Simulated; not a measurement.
MoS2 with hydrogen replacing S: a ladder of calculations

Cell of run 1: a supercell of MoS2 (space group P6_3/mmc) built from a COD entry, with all atoms left at the host's positions.

Space group P3m1 (No. 156); a = 6.3380, c = 12.3240 Å, γ = 120.00°.

| site | Wyckoff | site symmetry | x | y | z |
| --- | --- | --- | --- | --- | --- |
| Mo1 | 1a | 3m. | 0.0000 | 0.0000 | 0.2500 |
| Mo2 | 3d | .m. | 0.0000 | 0.5000 | 0.2500 |
| Mo5 | 3d | .m. | 0.1667 | 0.8333 | 0.7500 |
| Mo8 | 1c | 3m. | 0.6667 | 0.3333 | 0.7500 |
| H | 1a | 3m. | 0.0000 | 0.0000 | 0.6230 |
| S10 | 3d | .m. | 0.0000 | 0.5000 | 0.6230 |
| S13 | 3d | .m. | 0.1667 | 0.8333 | 0.1230 |
| S16 | 1c | 3m. | 0.6667 | 0.3333 | 0.1230 |
| S17 | 1a | 3m. | 0.0000 | 0.0000 | 0.8770 |
| S18 | 3d | .m. | 0.0000 | 0.5000 | 0.8770 |
| S21 | 3d | .m. | 0.1667 | 0.8333 | 0.3770 |
| S24 | 1c | 3m. | 0.6667 | 0.3333 | 0.3770 |

One atom of each set is listed.

Relaxed positions (PBE, cell held):

Mo1 (0.0000, 0.0000, 0.2493)
Mo2 (0.0001, 0.5000, 0.2493)
Mo5 (0.1648, 0.8352, 0.7459)
Mo8 (0.6667, 0.3333, 0.7479)
H (0.0000, 0.0000, 0.6675)
S10 (0.9978, 0.4989, 0.6203)
S13 (0.1667, 0.8333, 0.1229)
S16 (0.6667, 0.3333, 0.1228)
S17 (0.0000, 0.0000, 0.8740)
S18 (0.0068, 0.5034, 0.8733)
S21 (0.1666, 0.8334, 0.3758)
S24 (0.6667, 0.3333, 0.3757)

All runs are DFT with the program (plane waves and PAW, scalar-relativistic unless spin–orbit coupling is named, Γ-centred meshes, Fermi–Dirac smearing where given) in this cell, at cell charge +1.

Run 1: PBE, atoms at the host's positions; 420 eV, 4×4×2 k-points, smearing 0.01 eV.
Run 2: PBE, atoms relaxed; 420 eV, 4×4×2 k-points, smearing 0.01 eV.
Run 3: r2SCAN, at the relaxed atoms; 500 eV, 4×4×2 k-points, smearing 0.01 eV.

**Question.** What does each run give, and what moves the gradients most?

**Answer.** 

```tsv
run	Mo5 V_zz (η)	H V_zz (η)	S10 V_zz (η)	S18 V_zz (η)
1	-11.32 (0.69)	-0.043 (0.00)	-4.02 (0.60)	-6.60 (0.53)
2	-9.56 (0.54)	-0.25 (0.00)	-3.92 (0.58)	-6.80 (0.36)
3	-9.72 (0.51)	-0.27 (0.00)	-4.13 (0.47)	-6.95 (0.31)
```

V_zz in 10²¹ V/m²; 4 of the 12 sets of like atoms are followed. Against run 1, the gradient tensors on these sites move by at most 2.23 in run 2 (Mo5), 2.23 in run 3 (Mo5). Taken one at a time, the positions of the atoms (as given or relaxed) move the tensors on these sites by up to 2.23 (largest principal value of the change, on Mo5), the functional (r2SCAN with its higher cutoff) by 0.28 (S10).

The defect repeats with the cell of 24 atoms, so it feels its images: sites between two images don't show the values beside a lone defect, and zeros or small values of η there can come from the images' arrangement. Mo and S carry a gradient in the pure host already, so the values there aren't the defect's effect alone. A uniform background compensates the cell's charge. Without spin–orbit coupling (the program notes it for Mo) the gradients can shift by some per cent, and by up to a factor of two, as the program warns. The relaxation keeps the site symmetry 3m of the start, so the impurity can move only along its axis; a distortion that would localise the partly filled state isn't explored. In run 1 the atoms aren't at the calculated equilibrium (largest force 1.7 eV/Å). In runs 1, 2, 3 the defect cell has no gap above 0.1 eV, so the values hang on the smearing and the k-mesh. The run isn't spin-polarised, and a state with spin may lie lower.

Run times: 3 timed runs behind this (inputs of 24 atoms) took 83 s to 3.6 min of wall time each, on one thread of Arm Neoverse V1. Launch command: `dft run input.yaml --threads 1 --pin off --max-ram 3072MiB --backend cpu --events-out ev --progress --plain --runs-dir out`. The machines were shared with other jobs. The program was a development build.
